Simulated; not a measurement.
Unnamed-code input:

Unnamed-code input:
```yaml
crystal:
  lattice:
    - [1.568882193, 0.9057945565, 5.19487]
    - [-1.568882193, 0.9057945565, 5.19487]
    - [0.0, -1.8115891129, 5.19487]
  atoms:
    - { symbol: Cd, position: [0.0, 0.0, 0.0] }
    - { symbol: Si, position: [0.5, 0.5, 0.5] }
    - { symbol: N, position: [0.758527, 0.758527, 0.758527] }
    - { symbol: N, position: [0.241473, 0.241473, 0.241473] }
kpoints:
  mp_grid: { grid: [9, 9, 9] }
basis: { xc_grid: 2 }
hamiltonian:
  xc: pbe
  pseudopotentials: { kind: paw }
scf:
  occupations: { method: gaussian, width: 0.05 }
relax:
  f_tol: 0.02
  max_steps: 150
  cell: {}
output: { eigenvalues: true }
```

Output (shortened):

```
Relaxation: its limit of steps is 150 (relax.max_steps)
basis.fft_grid_basis auto: the FFT boxes are laid along the combinations [[1, 0, -1], [0, 1, -1], [0, 0, 1]] of the cell's own vectors, 3.138, 3.138 and 5.502 …
Pseudopotentials: kind: paw
Pseudopotential: Cd, paw, valence charge 20
Pseudopotential: Si, paw, valence charge 4
Pseudopotential: N, paw, valence charge 5
Functional definition: PBE
Crystal: 4 atoms, lattice volume = 44.294 Å³
Basis set: ecut = 420 eV, 857 PW (Γ), FFT grids on a1−a3, a2−a3, a3, exchange–correlation on 48×48×80 points (8 copies of the dense FFT grid, shifted against one another)
Bands: 21, of which v1, the nominal top of the filled ones, is band 17 counted from 1 (16 counted from 0)
Symmetry: 12 space group operations
Space group: R-3m (ITA 166), of the structure as read, at distance tolerance 3.5e-5 Å
k-points: 85 of 729
Initial wavefunctions: pseudopotential atomic-orbital guess
Eigensolver: davidson
Functional: x = pbe(κ = 0.804, μ = 0.2195149727645171), c = pbe(β = 0.06672455060314922)
all-band conjugate gradients solve this SCF's bands
SCF 1 converged in 6 iterations: F = -9657.123916 eV  dr2 = 4.25e-9
relax step   1: F+E_penalty+E_count = -9657.12391619 eV  Δ(F+E_penalty+E_count) = +0.000e0 eV  max|allowed force component| = 3.630e0 eV/Å  Δτ_max = 0.0000 Å  P = -11.234 GPa  Ω = 44.294 Å³  (6 SCF iters, dr2 threshold 1.00e-7 eV, accepted)
density extrapolation: transplant  |δρ|_rms = 4.989e-2 e/Å³  SAD shift = 1.990e-1 e/Å³
Crystal: 4 atoms, lattice volume = 43.242 Å³
Basis set: ecut = 420 eV, 829 PW (Γ), FFT grids on a1−a3, a2−a3, a3, exchange–correlation on 48×48×80 points (8 copies of the dense FFT grid, shifted against one another)
Initial density: handed on by an earlier stage of this run
Initial wavefunctions: those handed on with the density
SCF 2 converged in 6 iterations: F = -9658.294133 eV  dr2 = 1.96e-7
relax step   2: F+E_penalty+E_count = -9658.29413270 eV  Δ(F+E_penalty+E_count) = -1.170e0 eV  max|allowed force component| = 1.423e0 eV/Å  Δτ_max = 0.1700 Å  P = -11.677 GPa  Ω = 43.242 Å³  energy of the carried Pulay correction = +2.863e-3 eV  (6 SCF iters, …
density extrapolation: transplant  |δρ|_rms = 5.263e-2 e/Å³  SAD shift = 1.949e-1 e/Å³
Crystal: 4 atoms, lattice volume = 38.946 Å³
Basis set: ecut = 420 eV, 775 PW (Γ), FFT grids on a1−a3, a2−a3, a3, exchange–correlation on 48×48×80 points (8 copies of the dense FFT grid, shifted against one another)
SCF 3 converged in 6 iterations: F = -9658.447571 eV  dr2 = 2.79e-7
relax step   3: F+E_penalty+E_count = -9658.44757118 eV  Δ(F+E_penalty+E_count) = -1.534e-1 eV  max|allowed force component| = 1.064e0 eV/Å  Δτ_max = 0.1061 Å  P = +13.774 GPa  Ω = 38.946 Å³  energy of the carried Pulay correction = +1.531e-2 eV  (6 SCF …
density extrapolation: transplant  |δρ|_rms = 6.132e-2 e/Å³  SAD shift = 8.576e-2 e/Å³
Crystal: 4 atoms, lattice volume = 40.900 Å³
Basis set: ecut = 420 eV, 793 PW (Γ), FFT grids on a1−a3, a2−a3, a3, exchange–correlation on 48×48×80 points (8 copies of the dense FFT grid, shifted against one another)
SCF 4 converged in 6 iterations: F = -9658.527687 eV  dr2 = 6.45e-8
relax step   4: F+E_penalty+E_count = -9658.52768708 eV  Δ(F+E_penalty+E_count) = -8.012e-2 eV  max|allowed force component| = 4.680e-1 eV/Å  Δτ_max = 0.0399 Å  P = -0.263 GPa  Ω = 40.900 Å³  energy of the carried Pulay correction = +9.496e-3 eV  (6 SCF …
density extrapolation: transplant  |δρ|_rms = 5.722e-2 e/Å³  SAD shift = 4.486e-2 e/Å³
Crystal: 4 atoms, lattice volume = 41.193 Å³
SCF 5 converged in 6 iterations: F = -9658.548859 eV  dr2 = 5.33e-9
relax step   5: F+E_penalty+E_count = -9658.54885899 eV  Δ(F+E_penalty+E_count) = -2.117e-2 eV  max|allowed force component| = 7.924e-3 eV/Å  Δτ_max = 0.0087 Å  P = -1.214 GPa  Ω = 41.193 Å³  energy of the carried Pulay correction = +8.644e-3 eV  (6 SCF …
density extrapolation: transplant  |δρ|_rms = 5.674e-2 e/Å³  SAD shift = 1.643e-2 e/Å³
Crystal: 4 atoms, lattice volume = 40.980 Å³
SCF 6 converged in 6 iterations: F = -9658.554615 eV  dr2 = 1.51e-9
relax step   6: F+E_penalty+E_count = -9658.55461508 eV  Δ(F+E_penalty+E_count) = -5.756e-3 eV  max|allowed force component| = 5.439e-3 eV/Å  Δτ_max = 0.0029 Å  P = -0.054 GPa  Ω = 40.980 Å³  energy of the carried Pulay correction = +9.263e-3 eV  (6 SCF …
density extrapolation: transplant  |δρ|_rms = 5.720e-2 e/Å³  SAD shift = 4.599e-4 e/Å³
Crystal: 4 atoms, lattice volume = 40.969 Å³
SCF 7 converged in 6 iterations: F = -9658.554651 eV  dr2 = 7.50e-13
relax step   7: F+E_penalty+E_count = -9658.55465088 eV  Δ(F+E_penalty+E_count) = -3.580e-5 eV  max|allowed force component| = 9.132e-4 eV/Å  Δτ_max = 0.0002 Å  P = -0.009 GPa  Ω = 40.969 Å³  energy of the carried Pulay correction = +9.295e-3 eV  (6 SCF …
Crystal: 4 atoms, lattice volume = 40.969 Å³
Basis set: ecut = 420 eV, 793 PW (Γ), FFT grids on a1−a3, a2−a3, a3, exchange–correlation on 40×40×80 points (8 copies of the dense FFT grid, shifted against one another)
Initial wavefunctions: pseudopotential atomic-orbital guess (no wavefunctions were taken with the density)
SCF 8 converged in 7 iterations: F = -9658.554057 eV  dr2 = 3.34e-12
relax step   8: F+E_penalty+E_count = -9658.55405739 eV  Δ(F+E_penalty+E_count) = +5.935e-4 eV  max|allowed force component| = 3.085e-3 eV/Å  Δτ_max = 0.0000 Å  P = -0.073 GPa  Ω = 40.969 Å³  stress off target by 3.61e-1 GPa  SCF on the basis re-selected at …
density extrapolation: transplant  |δρ|_rms = 5.722e-2 e/Å³  SAD shift = 2.392e-3 e/Å³
Crystal: 4 atoms, lattice volume = 40.956 Å³
SCF 9 converged in 6 iterations: F = -9658.554209 eV  dr2 = 1.08e-11
relax step   9: F+E_penalty+E_count = -9658.55420950 eV  Δ(F+E_penalty+E_count) = -1.521e-4 eV  max|allowed force component| = 9.548e-4 eV/Å  Δτ_max = 0.0005 Å  P = +0.016 GPa  Ω = 40.956 Å³  energy of the carried Pulay correction = +4.133e-5 eV  (6 SCF …
Crystal: 4 atoms, lattice volume = 40.956 Å³
SCF 10 converged in 8 iterations: F = -9658.554157 eV  dr2 = 2.90e-16
relax step  10: F+E_penalty+E_count = -9658.55415691 eV  Δ(F+E_penalty+E_count) = +5.259e-5 eV  max|allowed force component| = 9.803e-4 eV/Å  Δτ_max = 0.0000 Å  P = +0.015 GPa  Ω = 40.956 Å³  stress off target by 2.96e-2 GPa  SCF on the basis re-selected at …
SCF converged after 8 iterations
Stability not checked: this state was not tested for a lower state beside it, because too few of the mixer's solves of this state at the end of the SCF gave a …
Free energy (F): -9658.554157 eV
Harris-Foulkes:  -9658.554157 eV  (|F-HF|=1.82e-12)
Internal energy: -9658.554157 eV  (E = F + TS)
E sigma→0 (E₀):  -9658.554157 eV
Fermi energy:    14.812474 eV
--- Per-component energies (eV) ---
  E_band       = -284.094295
  E_kinetic    = 814.898286
  E_local      = -3603.169012  (includes V_loc(G=0)·N_el)
  E_nonlocal   = 148.108287
  E_hartree    = 1681.584011
  E_xc         = -354.935571
  E_vxc        = -425.375425  (∫ρ·V_xc dr)
  E_paw        = -4851.003081  (= ΣΔE_a)
  E_vpaw       = -581.724661  (= ΣTr[D̂ρ^β])
  E_aug_tail   = 0.000208  (compensation charges beyond the density's cutoff)
  E_ewald      = -3494.037285
  E_smearing   =  0.000000  (= −TS)
  E_closure    = 0.000000  (closes the sum)
  Σ components = -9658.554157   (vs F -9658.554157, Δ=0.00e0)
--- Forces (eV/Å), atoms counted from 1 ---
  atom   1  Cd     0.00000000     0.00000000     0.00000000
  atom   2  Si     0.00000000     0.00000000     0.00000000
  atom   3  N      0.00000000     0.00000000    -0.00098031
  atom   4  N      0.00000000     0.00000000     0.00098031
  max |Σ_I F_I| component: 2.17e-19 eV/Å
--- Stress (GPa, compression-positive) ---
        0.007093       0.000000       0.000000
        0.000000       0.007093       0.000000
        0.000000       0.000000       0.029646
  P = ⅓ Tr σ = 0.0146 GPa (0.146 kbar)
  The stress holds the Pulay correction. Without it, at fixed plane waves, as pw.x and ABINIT print it: P = -0.4700 GPa
  The stress includes an estimate of the error left by incomplete SCF convergence (largest component 0.0000 GPa).
--- Band table (eV; the first three rows and the last of 85) ---
  k-point 0: bands = ["-87.9287", "-49.0285", "-49.0285", "-48.9204", "-3.5888", "0.1345", "4.8010", "5.6158", "5.6158", "6.4713", "6.4713", "6.7324", "12.9964", "13.0739", "13.0739", "13.6245", "13.6245", "15.3172", "19.7801", "21.0337", "23.5625"]
  k-point 1: bands = ["-87.9280", "-49.0366", "-49.0306", "-48.9195", "-3.3673", "0.2302", "4.9975", "5.5648", "5.7439", "6.3874", "6.4348", "6.9067", "11.5177", "12.5673", "12.6323", "13.6733", "13.7542", "15.9463", "20.4328", "20.9916", "23.9784"]
  k-point 2: bands = ["-87.9263", "-49.0570", "-49.0359", "-48.9171", "-2.7253", "0.4835", "5.1090", "5.7465", "6.0825", "6.1422", "6.3431", "7.5499", "9.3744", "11.0894", "11.9607", "13.6704", "13.7685", "16.5520", "20.3583", "21.7270", "24.2843"]
  k-point 84: bands = ["-87.9280", "-49.0366", "-49.0306", "-48.9195", "-3.2248", "-0.2190", "5.1958", "5.5417", "5.7451", "6.2463", "6.4440", "9.0514", "9.4470", "12.0808", "12.4627", "13.1564", "13.9215", "17.7552", "20.0094", "21.1174", "22.9352"]
  band table: 21 of 21 bands, residual norms ≤ 1.0e-3 eV
--- Relaxed structure (8 steps of the walk, 8 accepted, 2 SCFs on fresh bases) ---
  F+E_penalty+E_count = -9658.55415691 eV   max|allowed force component| = 9.803e-4 eV/Å   (the final SCF, on the basis selected at the relaxed cell)
to start a new deck from the relaxed geometry:
  cell:  # Å, volume = 40.9560 Å³
    - [1.460752971785016, 0.8433661214974016, 5.540808915789007]
    - [-1.460752971785016, 0.8433661214974016, 5.540808915789007]
    - [0.0, -1.6867322429414733, 5.5408089157971245]
  atoms:
    - { symbol: Cd, position: [2.2957694604456635e-19, 2.295769460445653e-19, 2.295769460650816e-19] }
    - { symbol: Si, position: [0.5000000000000001, 0.5000000000000001, 0.5000000000000001] }
    - { symbol: N, position: [0.7744418066116726, 0.7744418066116726, 0.7744418066116727] }
    - { symbol: N, position: [0.22555819338832767, 0.22555819338832767, 0.22555819338832767] }
```

Cost: roughly 30 core-seconds on shared cores.

The start of the workflow was typed in or built on a structure type; neither database checked (COD, Materials Project) lists it. Whether it is the stable phase at ambient conditions was not checked. Symmetry was held in the PBE relaxation; whether a distortion lowers the energy is not shown. Spin–orbit coupling is left out wherever it is not named.

Potentials: the later of the program's two PAW sets.

The unnamed code is a plane-wave DFT program.
